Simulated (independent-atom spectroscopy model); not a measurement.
Li₂H₆PtO₆: electron backscattering and penetration

Material: Li₂H₆PtO₆, density 4.079 g/cm³ (from a DFT-relaxed cell). Simulated by single-scattering Monte Carlo in a thick homogeneous target (6000 tracks per energy, so values carry statistical noise): Dirac partial-wave elastic cross sections of free atoms and continuous slowing down by the Joy-Luo formula, without straggling or secondary electrons. Tracks are followed down to 3 % of the beam energy or 100 eV, whichever is larger.

Input settings:

```yaml
task: "sem"
elements: ["Li", "H", "Pt", "O"]
counts: [2, 6, 1, 6]
density: 4.079   # g/cm^3
beam_energy: [15, 20, 50]   # keV
tilt: 60   # deg
```

Beam tilt 60° from the normal.

```
beam (keV)  backscatter coefficient  mean exit energy / beam energy  depth holding 99 % of tracks (nm)  median deposition depth (nm)  radius holding 90 % of exits (nm)
        15                     0.51                            0.77                               1200                           320                                780
        20                     0.52                            0.78                               2000                           510                               1200
        50                     0.55                            0.79                               9000                          2400                               5300
```

Run: 1.0 s of CPU time on 1 thread of Intel(R) Xeon(R) Processor @ 2.60GHz (shared host), peak memory 0.87 GiB.
